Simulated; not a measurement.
Phonons of hypothetical HfO$_{2}$ (CdI2 type) at Γ, M = (0.5, 0.0, 0.0), A = (0.0, 0.0, 0.5), L = (0.5, 0.0, 0.5).

hypothetical HfO₂ (CdI2 type)

```yaml
crystal:
  lattice:
    - [3.21903, 0.00000, 0.00000]
    - [-1.60952, 2.78776, 0.00000]
    - [0.00000, 0.00000, 5.21974]
  atoms:
    - { symbol: Hf, position: [0.00000, 0.00000, 0.00000] }
    - { symbol: O, position: [0.33333, 0.66667, 0.18489] }
    - { symbol: O, position: [0.66667, 0.33333, 0.81511] }
```

Computed with PBEsol (plane waves to 420 eV, PAW, scalar-relativistic). Harmonic phonons by density-functional perturbation theory on a 10×10×6 k mesh, in cm⁻¹; i marks imaginary ones, q is in fractions of the reciprocal vectors of the cell shown, and the three acoustic modes at Γ are left out. The non-analytic (LO-TO) term is not included, so polar modes at Γ have their transverse values. The program warned that its band solver left a few bands short of their tolerance. HfO2 is run without spin polarisation. HfO2 was placed on the CdI2 prototype; in this space group it isn't among the measured cells at hand, so it is a hypothetical phase, unless it forms under other conditions; the measured ambient cells at hand have space group No. 14 or 225. HfO2 was relaxed with its symmetry unable to fall. Spin-orbit coupling is left out, though Hf is heavy. No dispersion correction is used, though the O–Hf–O layers are only weakly bound to each other, so the layer spacing and the softest modes at A (3 and 12 cm⁻¹) aren't reliable.

```tsv
q	wavenumbers (cm⁻¹)
Γ	276 (×2), 459, 522 (×2), 549
M = (0.5, 0.0, 0.0)	50, 117, 218, 397, 422, 439, 444, 501, 642
A = (0.0, 0.0, 0.5)	3 (×2), 12, 277 (×2), 521 (×2), 532, 548
L = (0.5, 0.0, 0.5)	62, 117, 218, 381, 421, 441, 445, 504, 640
```

Highest mode: 642 cm⁻¹ at M = (0.5, 0.0, 0.0).
